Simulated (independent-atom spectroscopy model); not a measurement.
Computed as the mass-weighted sum of elemental attenuation coefficients from the Elam tables. Densities come from database cells, mostly DFT-relaxed, and some compounds are hypothetical. Photon energy 17.48 keV.

Problem. Which material comes closest to a target of 0.081 for narrow-beam half-value layer (mm)?
A. KRb₂TlBr₆ (3.587 g/cm³)
B. SrB₆ (3.442 g/cm³)
C. Li₃YSb₂ (4.589 g/cm³)
D. In₅Cl₉ (3.755 g/cm³)
E. SmSb₁₂Os₄ (9.614 g/cm³)
F. Te₄O₉ (5.845 g/cm³)

Solution. D. The values are SmSb₁₂Os₄ 0.0130; KRb₂TlBr₆ 0.0230; Li₃YSb₂ 0.0323; SrB₆ 0.0388; Te₄O₉ 0.0448; In₅Cl₉ 0.0804.
